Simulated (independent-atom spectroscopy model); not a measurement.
**Simulated characterisation of CaGaSiH**

Density 3.341 g/cm³ (from a cell in the Crystallography Open Database); formula mass 139 g/mol; mass fractions Ca 28.9 %, Ga 50.2 %, Si 20.2 %, H 0.7 %.

**Electron mean free paths.** Calculated: TPP-2M for λ, Dirac partial waves of free atoms for elastic scattering, and the effective attenuation length L = λ(1 − 0.738 ω), ω being the single-scattering albedo. The TPP-2M gap parameter is set to 0, which shortens the paths if the solid is an insulator. Both formulas are extrapolated above 2 keV.

TPP-2M valence count per formula unit: 10; free-electron plasmon energy 14.1 eV.

```tsv
energy (eV)	inelastic λ (nm)	elastic (nm)	transport (nm)	albedo	attenuation length (nm)
200	0.782	0.515	1.59	0.330	0.591
1000	2.43	1.30	9.85	0.198	2.08
1200	2.80	1.47	12.7	0.181	2.43
1400	3.17	1.62	15.7	0.168	2.78
2000	4.22	2.05	26.3	0.138	3.79
3570	6.78	3.09	63.6	0.096	6.29
7250	12.3	5.27	197	0.059	11.7
8000	13.3	5.68	231	0.055	12.8
```

**X-ray optical constants.** With n = 1 − δ + iβ, δ and β are computed by summing Henke factors over the formula unit; they are rough near edges. The attenuation length counts photoabsorption alone, and no critical angle is given where β exceeds 0.3 δ.

| hν (eV) | δ | β | attenuation length (μm) | critical angle (°) |
| --- | --- | --- | --- | --- |
| 76.8 | 2.470e-02 | 1.607e-02 | 0.0799 | – |
| 183.3 | 8.871e-03 | 7.518e-03 | 0.0716 | – |
| 277 | 4.871e-03 | 2.770e-03 | 0.129 | – |
| 1486.7 | 2.688e-04 | 7.258e-05 | 0.914 | 1.33 |
| 1740 | 1.997e-04 | 4.180e-05 | 1.36 | 1.15 |
| 3850 | 4.266e-05 | 3.132e-06 | 8.18 | 0.529 |
| 5414.7 | 2.238e-05 | 1.666e-06 | 10.9 | 0.383 |
| 17479.3 | 2.176e-06 | 6.640e-08 | 85.0 | 0.120 |
| 25300 | 1.038e-06 | 1.610e-08 | 242 | 0.0825 |

The total electron density is 0.956 per Å³.

**Photon attenuation.** Computed as the mass-weighted sum of elemental attenuation coefficients from the Elam tables.

| hν (keV) | μ/ρ (cm²/g) | half-value layer (mm) | photo (%) | coherent (%) | incoherent (%) |
| --- | --- | --- | --- | --- | --- |
| 2.12 | 1783 | 0.00116 | 99.8 | 0.2 | 0.0 |
| 14.1 | 63.18 | 0.0328 | 98.6 | 1.2 | 0.2 |
| 15 | 53.54 | 0.0387 | 98.5 | 1.3 | 0.2 |
| 17.48 | 35.34 | 0.0587 | 98.0 | 1.6 | 0.3 |
| 20 | 24.39 | 0.0851 | 97.5 | 2.0 | 0.5 |
| 50 | 1.929 | 1.08 | 86.7 | 6.1 | 7.3 |
| 100 | 0.3743 | 5.54 | 55.0 | 9.4 | 35.6 |
| 140.5 | 0.2166 | 9.58 | 33.7 | 8.7 | 57.6 |
| 150 | 0.1993 | 10.4 | 30.0 | 8.3 | 61.7 |
| 200 | 0.1485 | 14.0 | 16.8 | 6.5 | 76.7 |

**Photoelectron survey.** Simulated without chemical shifts from Dirac-Slater cross sections, dipole angular factors and TPP-2M paths; analyser transmission is flat. The TPP-2M gap parameter is set to 0, which shortens the paths if the solid is an insulator. At this photon energy non-dipole terms are ignored and TPP-2M is extrapolated. Listed are full shells bound by more than 14 eV, with kinetic energy above 150 eV and area above 1 % of the strongest (a doublet is listed only if both partners pass the cuts on binding and kinetic energy, and then whole if its stronger partner passes 1 %); Auger lines and the 2s levels of N, O and F are left out, and shallow levels are bands in real solids.

Conditions: photon energy 5414.7 eV, 90° between source and analyser.

```csv
binding energy (eV),assignment,relative intensity
44.3,Ca 3s,2.6
100.0,Ga 3p3/2,7.6
103.5,Ga 3p1/2,4.1
149.7,Si 2s,5.3
159.5,Ga 3s,11.3
346.2,Ca 2p3/2,5.6
349.7,Ca 2p1/2,2.9
438.4,Ca 2s,18.8
1116.4,Ga 2p3/2,52.2
1143.2,Ga 2p1/2,28.0
1299.0,Ga 2s,61.2
1839.0,Si 1s,62.5
4038.5,Ca 1s,100.0
```
